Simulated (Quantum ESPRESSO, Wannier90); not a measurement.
# Wannier functions of SnS$_{2}$ monolayer

```
begin unit_cell_cart
ang
    3.6758497919    0.0000000000    0.0000000000
   -1.8379248960    3.1833793003    0.0000000000
    0.0000000000    0.0000000000   16.9219867495
end unit_cell_cart
begin atoms_frac
Sn   0.3333333333 -0.3333333333  0.0000109375
S    0.0000000000  0.0000000000 -0.0863369885
S   -0.3333333333  0.3333333333  0.0863369885
end atoms_frac
```

Materials Project entry mp-9984; symmetrised, unrelaxed at this level. Computed values, not measurements, from PBEsol: Quantum ESPRESSO (norm-conserving PseudoDojo potentials, cutoff 58 Ry, spinors with spin-orbit coupling) on a Γ-centred 12×12×1 mesh, then Wannier90. Density: 12×12×1 mesh, cold smearing 0.01 Ry. The layer is cut from the bulk entry, unrelaxed, and repeats every 16.9 Å along c.

A tight-binding model is made by disentanglement and projection with no localisation steps (num_iter = 0), so the 24 orbitals stay atom-like: hydrogen-like Sn: s;p; S: s;p, axes along x, y, z; frozen window up to 5.93 eV relative to the valence-band maximum. It follows pw.x to 0.7 meV rms for states up to 2.6 eV relative to the valence-band maximum. Matrix elements depend on this choice of orbitals and windows.

Question: What are the on-site energies relative to the valence-band maximum, and how fast do the hoppings decay?

Answer: 
```csv
atom,orbitals,energy (eV)
Sn1,s↑ s↓,-3.29
Sn1,pz↑ pz↓,3.43
Sn1,px↑ px↓ py↑ py↓,3.06
S2,s↑ s↓,-10.31
S2,pz↑ pz↓,-0.50
S2,px↑ px↓ py↑ py↓,-0.44
S3,s↑ s↓,-10.31
S3,pz↑ pz↓,-0.50
S3,px↑ px↓ py↑ py↓,-0.44
```

```
distance of the centres (Å)  largest modulus (eV)
---------------------------  --------------------
2–3                                           1.6
3–4                                          0.56
4–5                                         0.030
5–6                                          0.21
6–7                                         0.033
7–8                                         0.068
8–9                                         0.036
9–10                                        0.019
10–11                                      0.0048
11–12                                      0.0073
12–13                                      0.0028
```

Effective spin-orbit constants λ of λ L·S, from the same-site elements px↑–py↑ (λ/2) and dx2-y2↑–dxy↑ (λ), where they are among the larger elements: Sn1 p 0.38 eV.
